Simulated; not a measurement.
Consider the following.

MgS:
```
CELL_PARAMETERS angstrom
      0.00000     2.59704     2.59704
      2.59704     0.00000     2.59704
      2.59704     2.59704     0.00000
ATOMIC_POSITIONS crystal
  S  0.00000 0.00000 0.00000
  Mg 0.50000 0.50000 0.50000
```

This is the HSE06-relaxed structure.

**Question.** All from HSE06 (plane waves, PAW), unless another level is named. Estimate the band gap.

**Answer.** 3.82 eV (indirect).

**Question.** What about the smallest direct gap on the standard path?

**Answer.** 4.87 eV.

**Question.** And the valence-band maximum?

**Answer.** at Γ.

**Question.** Next, the conduction-band minimum?

**Answer.** at X (3 equivalent valleys).

Space group Fm-3m (rock salt). Symmetry was held in the HSE06 relaxation. The hybrid was solved on a coarse mesh, the path and, where they were found, the r²SCAN edge points; its band edges are the extreme levels among these.

Potentials: the later of the program's two PAW sets.
